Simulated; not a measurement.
A: KNbO₃ (cubic perovskite), a = b = c = 3.9962 Å, α = β = γ = 90.00°
B: Ca (fcc, Cu type), a = 5.568 Å, b = 5.568 Å, c = 5.568 Å, α = 90.00°, β = 90.00°, γ = 90.00°
C: CoSi (FeSi type, space group P2_13), a = b = c = 4.383 Å, α = β = γ = 90.00°

Scan: energy against volume (even scaling of the relaxed cell, symmetry kept). All come from one method, each on a k mesh of its own. All were relaxed with their symmetry unable to fall. At this level the bands of CoSi touch or barely overlap. CoSi is run without spin polarisation. KNbO3 is run without spin polarisation. This is a high-temperature form of KNbO3.

**Question.** Order them by bulk modulus (fitted) (lowest first) at the level r2SCAN (plane waves to 500 eV, PAW, scalar-relativistic).

**Answer.** B (18.0 GPa), A (195 GPa), C (244 GPa)

(A scan under strain: stresses follow from slopes of the energy per volume, elastic moduli from its curvatures.)
